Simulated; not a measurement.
MgSc3N (anti-perovskite, space group No. 221) at seven volumes, PBE (plane waves, PAW), scaled uniformly. One row is withheld.

| V (Å³/atom) | P (GPa) |
|---|---|
| 16.830 | ? |
| 17.385 | 6.32 |
| 17.939 | 2.93 |
| 18.494 | -0.01 |
| 19.049 | -2.54 |
| 19.604 | -4.72 |
| 20.159 | -6.60 |

**Question.** Fit the shown pressures and predict the withheld one.

**Answer.** Third-order Birch–Murnaghan: P = (3/2)B₀(x^(7/2) − x^(5/2))[1 + (3/4)(B′ − 4)(x − 1)] with x = (V₀/V)^(2/3). Least squares on the six rows gives V₀ = 18.492 Å³/atom, B₀ = 90.67 GPa, B′ = 3.94. At V = 16.830, x = 1.0648 and P = 10.28 GPa. The run itself gave 10.19 GPa.

Space group Pm-3m (anti-perovskite). The start of the workflow was typed in or built on a structure type; neither database checked (COD, Materials Project) lists it. Its standing as an ambient phase is unchecked. Symmetry was held in the PBE relaxation; its stability against distortions is not shown here. No spin polarisation was allowed. The volume moved by 18 % from the start of the relaxation.

Potentials: the earlier of the program's two PAW sets.
